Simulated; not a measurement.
A starting guess for Pb:

```yaml
crystal:
  lattice:
    - [0.00000, 2.47500, 2.47500]
    - [2.47500, 0.00000, 2.47500]
    - [2.47500, 2.47500, 0.00000]
  atoms:
    - { symbol: Pb, position: [0.00000, 0.00000, 0.00000] }
```

Q: What pressure does plane-wave PAW PBE find here?

A: 2.2 GPa.

Q: Cell and atoms are relaxed under the start's symmetry. What changes?

A: The volume grows by 5.0 % and the energy changes by -10 meV/atom; space group Fm-3m. Structure at the end of this first relaxation, on a coarse k-mesh:
```yaml
crystal:
  lattice:
    - [0.00000, 2.51573, 2.51573]
    - [2.51573, 0.00000, 2.51573]
    - [2.51573, 2.51573, 0.00000]
  atoms:
    - { symbol: Pb, position: [0.00000, 0.00000, 0.00000] }
```

The PBE relaxation kept the symmetry of its start. Scalar-relativistic: spin–orbit coupling is off unless named, which matters more the heavier the elements.

Potentials: the later of the program's two PAW sets.
